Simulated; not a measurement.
Computed properties of MgIn2O4

MgIn2O4:
```cif
data_In2MgO4
_chemical_formula_sum 'In2 Mg1 O4'
_space_group_name_H-M_alt 'P 1'
_space_group_IT_number 1
_cell_length_a 6.05151
_cell_length_b 6.05151
_cell_length_c 6.05151
_cell_angle_alpha 132.883
_cell_angle_beta 132.883
_cell_angle_gamma 68.838
loop_
_space_group_symop_operation_xyz
  'x, y, z'
loop_
_atom_site_label
_atom_site_type_symbol
_atom_site_fract_x
_atom_site_fract_y
_atom_site_fract_z
_atom_site_occupancy
In1 In 0.50000 0.50000 0.00000 1
In2 In 0.25000 0.75000 0.50000 1
Mg1 Mg 0.00000 0.00000 0.00000 1
O1 O 0.32649 0.84338 0.94983 1
O2 O 0.89355 0.37666 0.05017 1
O3 O 0.15662 0.10645 0.48311 1
O4 O 0.62334 0.67351 0.51689 1
```

Space group I-4 (No. 82); conventional cell a = b = 4.8374 Å, c = 9.9841 Å, α = β = γ = 90.00°.

Method: the unnamed program at the PBE level (PAW). Structure relaxed to zero pressure with the same functional. Other levels are named where they apply.

Cell and energy:

```yaml
volume_per_atom: 16.69 Å³
density: 4.52 g/cm³
Formation energy from the elements (no fitted shifts): -1.65 eV/atom
```

Electronic structure:

```yaml
band_gap: 1.38 eV (indirect)
valence_band_maximum: on the X–P line, 4 % of the way from X
conduction_band_minimum: at Γ
smallest_direct_gap_on_the_standard_path: 1.45 eV
electron_effective_mass: 0.30 mₑ (isotropic)
```

Mechanics:

```yaml
Bulk modulus (Birch–Murnaghan fit): 65.4 GPa
Pressure derivative B′: 1.8
```

A made-up cell: these elements were put on the sites of a structure type; neither database checked (COD, Materials Project) lists it. Whether it is the stable phase at ambient conditions was not checked. The cell was relaxed with PBE under the symmetry of its start; whether a distortion lowers the energy is not shown. The references are the lowest solids computed at this level, not always the standard phases (solids in place of the gases). Scalar-relativistic: spin–orbit coupling is off unless named, which matters more the heavier the elements.

Potentials: the earlier of the program's two PAW sets.
